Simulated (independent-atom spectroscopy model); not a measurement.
# LaInPt: ion backscattering

Material: LaInPt, density 10.35 g/cm³ (from a DFT-relaxed cell). Simulated ion backscattering from a thin film (Rutherford cross sections with L'Ecuyer screening, mean atomic weights, no energy loss or resonances); ideal resolution, and atoms about as light as the ion give no peak.

Input settings:

```yaml
task: "rbs"
elements: ["La", "In", "Pt"]
counts: [1, 1, 1]
density: 10.35   # g/cm^3
ion: "He"
ion_energy: 1.0   # MeV
scattering_angle: 150   # deg
```

Conditions: 1 MeV ⁴He ions, scattering angle 150°.

| energy (keV) | assignment | relative intensity | kinematic factor | cross section (b/sr) |
| --- | --- | --- | --- | --- |
| 878 | In | 40.0 | 0.8780 | 14.0 |
| 898 | La | 54.0 | 0.8980 | 18.9 |
| 926 | Pt | 100.0 | 0.9263 | 35.0 |
